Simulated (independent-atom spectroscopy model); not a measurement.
# Angle-resolved photoemission from 4.5 nm In on SiC

Model calculation of the angle-resolved photoelectron peak ratio of a uniform film on a substrate, with effective attenuation lengths from TPP-2M inelastic mean free paths (nominal band gaps) corrected for elastic scattering by the single-scattering albedo, Dirac-Hartree-Slater cross sections, magic-angle geometry in the dipole approximation. Angles are from the surface normal. Film In (6.47 g/cm³) on SiC (3.21 g/cm³), photon energy 1253.6 eV, peaks In 3d5/2 (film) and C 1s (substrate).

Attenuation lengths: 1.68 nm for the film peak in the film, 1.95 nm for the substrate peak in the film and 1.93 nm in the substrate.

The ratio is R = R∞·[1 − exp(−d/(L_f cos θ))]/exp(−d/(L_s cos θ)), with L_f and L_s the first two lengths and R∞ = 8.041 the ratio of the bulk signals, which holds the third.

```
emission angle (°)  film/substrate ratio
                 0                  75.3
                10                  78.2
                20                  88.3
                30                   110
                40                   159
                45                   206
                50                   287
```
